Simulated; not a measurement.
hypothetical Bi2Te3 (space group P-3m1)

```
Bi2Te3
1.0
    4.43442     0.00000     0.00000
   -2.21721     3.84032     0.00000
    0.00000     0.00000    11.14707
Bi Te
2 3
Direct
  0.33333   0.66667   0.18492
  0.66667   0.33333   0.81508
  0.00000   0.00000   0.00000
  0.33333   0.66667   0.66068
  0.66667   0.33333   0.33932
```

The slice is a (0001) plane (indices of the conventional cell) through the point (0.667, 0.333, 0.815) (fractional), spanned by u = [110] and v = [1 -1 0] in vectors of this cell: u (4.43 Å) and v (7.68 Å, at 90° to u). It covers one period; positions are fractions (u, v).

Computed with PBE (plane waves to 420 eV, PAW, scalar-relativistic). k mesh 9×9×3. These are valence fields of a PAW run, semicore shells included where kept as valence: close to a nucleus they are smooth pseudo fields. Bi2Te3 was placed on the given prototype; in this space group it isn't among the measured cells at hand, so it is a hypothetical phase, unless it forms under other conditions; the measured ambient cells at hand have space group No. 166. Bi2Te3 was relaxed with its symmetry unable to fall. Spin-orbit coupling is left out, though Bi and Te are heavy.

Sketch the electrostatic potential energy of an electron, from the cell's mean on this plane as a map.


```
v \ u   0.00   0.12   0.25  0.38  0.50  0.62   0.75   0.88
-----  -----  -----  -----  ----  ----  ----  -----  -----
0.86   <-3.0  <-3.0    2.1   4.6   5.2   4.6    2.1  <-3.0
0.71     4.5    4.7    4.6   3.6   2.9   3.6    4.6    4.7
0.57     4.7    3.6  <-3.0     x     x     x  <-3.0    3.6
0.43     5.0    3.6  <-3.0     x     x     x  <-3.0    3.6
0.29     5.0    5.0    4.6   3.6   2.9   3.6    4.6    5.0
0.14   <-3.0  <-3.0    2.2   4.3   4.5   4.3    2.2  <-3.0
0.00       x      x  <-3.0   3.1   4.9   3.1  <-3.0      x
```

Values: electrostatic potential energy of an electron, from the cell's mean, in eV. Points within 1 Å of a nucleus are blanked (x), as the pseudised field means little there. Values under -3 eV are set to -3. The zero, the cell's mean, hangs on the PAW cores.
